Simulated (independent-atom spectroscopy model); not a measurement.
X-ray reflectivity of TiN / HfN / InSb / SiO₂

Calculated: specular X-ray reflectivity by Parratt recursion with Névot-Croce roughness and Henke factors; no beam divergence or background; θ is the grazing angle of incidence, not 2θ. Photon energy 8047.8 eV; layers from the top.

```csv
layer,density (g/cm³),thickness (nm),roughness of its top (nm)
TiN,4.72,7.05,0.4
HfN,12.54,3.69,0.33
InSb,5.42,10.9,0.34
SiO₂,2.2,substrate,0.57
```

(θ (°), log₁₀ R): (0.100, -0.02), (0.150, -0.03), (0.200, -0.04), (0.250, -0.06), (0.300, -0.11), (0.350, -0.25), (0.400, -0.67), (0.450, -1.16), (0.500, -1.45), (0.550, -1.36), (0.600, -1.30), (0.650, -1.41), (0.700, -1.58), (0.750, -1.69), (0.800, -1.85), (0.850, -2.18), (0.900, -2.72), (0.950, -3.19), (1.000, -3.25), (1.050, -3.20), (1.100, -3.03), (1.150, -2.99), (1.200, -3.23), (1.250, -3.89), (1.300, -3.93), (1.350, -3.48), (1.400, -3.43), (1.450, -3.59), (1.500, -3.79), (1.550, -3.90), (1.600, -4.06), (1.650, -4.14), (1.700, -3.94), (1.750, -3.77), (1.800, -3.74), (1.850, -3.76), (1.900, -3.78), (1.950, -3.84), (2.000, -4.02), (2.050, -4.36), (2.100, -4.90), (2.150, -5.40), (2.200, -5.34), (2.250, -5.15), (2.300, -5.01), (2.350, -5.03), (2.400, -5.30), (2.450, -5.79), (2.500, -5.56), (2.550, -5.19), (2.600, -5.07), (2.650, -5.08), (2.700, -5.15), (2.750, -5.25), (2.800, -5.40), (2.850, -5.53), (2.900, -5.51), (2.950, -5.40), (3.000, -5.31), (3.050, -5.27)

The reflectivity stays below one half from 0.4° on. Away from its ends the grid shows 7 minima deeper than 0.02 in log₁₀ R, and log₁₀ R is -5.3 at 3.05°.
